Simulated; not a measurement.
BeTe (zinc blende, space group No. 216) at seven volumes, HSE06 (plane waves, PAW), scaled uniformly. One row is withheld.

```tsv
V (Å³/atom)	P (GPa)	gap on the k-mesh (eV)
20.314	?	?
20.983	4.24	2.49
21.653	1.96	2.58
22.323	-0.01	2.66
22.992	-1.71	2.73
23.662	-3.17	2.80
24.332	-4.43	2.86
```

Q: Fit the shown pressures and predict the withheld one.

A: P = (3/2)B₀(x^(7/2) − x^(5/2))[1 + (3/4)(B′ − 4)(x − 1)] with x = (V₀/V)^(2/3). Least squares on the six rows gives V₀ = 22.319 Å³/atom, B₀ = 60.9 GPa, B′ = 3.95. At V = 20.314, x = 1.0648 and P = 6.90 GPa. The run itself gave 6.89 GPa.

Q: Do the same for the gap.

A: A parabola in y = ln(V/V₀) gives E_g = 2.66 + (2.6)y + (-3)y² eV; at y = -0.0941 that is 2.39 eV. The run gave 2.40 eV.

Space group F-43m (zinc blende). The HSE06 relaxation kept the symmetry of its start. Spin–orbit coupling is left out wherever it is not named.

Potentials: the later of the program's two PAW sets.
